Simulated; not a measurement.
Task: CaC2 (MoSi2 or CaC2 type, space group No. 139) is relaxed with PBE (plane waves, PAW). What lattice parameters of the conventional cell result?

Result: a = 3.890 Å, c = 6.391 Å.

Task: Give the free coordinates with the occupied sites.

Result: In one choice of origin and axes:

```
atom  site  symmetry       x       y       z
----  ----  --------  ------  ------  ------
Ca      2a     4/mmm  0.0000  0.0000  0.0000
C       4e       4mm  0.0000  0.0000  0.4014
```

Task: Is it a metal or does it have a gap at this level?

Result: A gap of 1.36 eV, indirect.

Space group I4/mmm (MoSi2 or CaC2 type). The first step of the workflow began from a Materials Project structure, measured or hypothetical; the Crystallography Open Database copy checked does not list it. COD files the formula under space group No. 2, so this cell is another polymorph or a model. Whether it is the stable phase at ambient conditions was not checked. The PBE relaxation kept the symmetry of its start; its stability against distortions is not shown here.

Potentials: the later of the program's two PAW sets.
